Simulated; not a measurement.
Task: MgRh (CsCl type, space group No. 221) is relaxed with PBE in a plane-wave PAW code. What lattice parameters of the conventional cell result?

Result: a = 3.122 Å.

Space group Pm-3m (CsCl type). The first step of the workflow began from a Materials Project structure, measured or hypothetical; the Crystallography Open Database files this formula in space group No. 221, but the cells were not matched. Whether it is the stable phase at ambient conditions was not checked. Symmetry was held in the PBE relaxation; its stability against distortions is not shown here. No spin polarisation was allowed.

Potentials: the later of the program's two PAW sets.
